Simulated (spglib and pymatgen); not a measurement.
CeN in Fm-3m

Space group Fm-3m (No. 225); a = b = c = 5.0886 Å, α = β = γ = 90.00°

```
atom  site  symmetry       x       y       z
----  ----  --------  ------  ------  ------
Ce      4a      m-3m  0.0000  0.0000  0.0000
N       4b      m-3m  0.5000  0.5000  0.5000
```

Problem. Generate every atomic position in the conventional cell.

Solution. 8 atoms, in fractional coordinates:

| atom | x | y | z |
|---|---|---|---|
| Ce | 0.0000 | 0.0000 | 0.0000 |
| Ce | 0.0000 | 0.5000 | 0.5000 |
| Ce | 0.5000 | 0.0000 | 0.5000 |
| Ce | 0.5000 | 0.5000 | 0.0000 |
| N | 0.0000 | 0.0000 | 0.5000 |
| N | 0.0000 | 0.5000 | 0.0000 |
| N | 0.5000 | 0.0000 | 0.0000 |
| N | 0.5000 | 0.5000 | 0.5000 |

Structure: Materials Project mp-2493, relaxed with DFT. Worked out with spglib and pymatgen to 0.01 Å.
